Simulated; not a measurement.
## A decomposition energy, worked out: Zn2S

These are results of DFT PBE, scalar-relativistic, plane waves, PAW, not measurements. Settings: cutoff 420 eV, Γ-centred meshes spaced at most about 0.3 Å⁻¹, and about 0.25 Å⁻¹ or finer for metals (2π included), Gaussian smearing. No spin polarisation.

Energies over the elements count from the elements' standard structures at the same level, with no fitted energy shifts.

Temperature and zero-point effects are left out. No dispersion correction is applied, so the spacing and binding between layers, chains or molecules are poorly described (Zn2S P4/nmm). The reference form of S is held partly by dispersion forces, which this level lacks.

A trial structure of Zn2S (reached from: Cu2Sb type (P4/nmm); relaxed: space group P4/nmm (No. 129), a = 3.558 Å, c = 8.687 Å) has a formation energy of -0.177 eV/atom. At its composition the lowest mixture among the elements and 3 reference phases computed alike (others may be missing) consists of these:

| phase | source | ΔE_f (eV/atom) |
| --- | --- | --- |
| Zn (solid) | element | -0.004 |
| ZnS (F-43m) | COD | -0.822 |

The lowest database cell of Zn (-0.004) lies slightly below the reference, hence the non-zero entry.

Question: Write the balanced decomposition and find its energy per atom, per formula unit and per mole of formula units.

Answer: Balancing Zn and S gives Zn2S → Zn + ZnS. The left side holds 3 atoms, and the products take 1/3 (Zn) and 2/3 (ZnS) of them. The mixture therefore lies at 1/3 × (-0.004) + 2/3 × (-0.822) = -0.549 eV/atom. The reaction energy is -0.549 − (-0.177) = -0.372 eV/atom. Times 3 atoms that is -1.116 eV per Zn2S, and times 96.485 it is -108 kJ per mole of Zn2S. Decomposition is downhill, so the trial structure is unstable against this mixture.
